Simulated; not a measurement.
Values for one crystal, relaxed and computed with plane-wave PAW PBE; other levels are named.

```yaml
volume_per_atom: 17.56 Å³
band_gap: 1.04 eV (indirect)
valence_band_maximum: on the Z–U line, 18 % of the way from Z (k = -0.089, 0.000, -0.500)
Formation energy from the elements (no fitted shifts): -1.34 eV/atom
hole_effective_mass: 0.49, 0.77, 12 mₑ (principal values)
conduction_band_minimum: at Γ
electron_effective_mass: 0.39, 0.61, 0.80 mₑ (principal values)
```

Q: Pick the material that matches.
A) HfO2, P4_2/nmc (Hf on 2a, O on 4d)
B) KTaO3, cubic perovskite
C) ZnO, wurtzite
D) Sn3O4, Pbam (Sn on 4h, Sn on 2c, O on 4g, O on 4h)

A: D, Sn3O4, Pbam (Sn on 4h, Sn on 2c, O on 4g, O on 4h)

The start of the workflow was typed in or built on a structure type; neither database checked (COD, Materials Project) lists it. Whether it is the stable phase at ambient conditions was not checked. Symmetry was held in the PBE relaxation; whether a distortion lowers the energy is not shown. The volume moved by 42 % from the start of the relaxation. The references are the lowest solids computed at this level, not always the standard phases (solids in place of the gases). Scalar-relativistic: spin–orbit coupling is off unless named, which matters more the heavier the elements.

Potentials: the earlier of the program's two PAW sets.
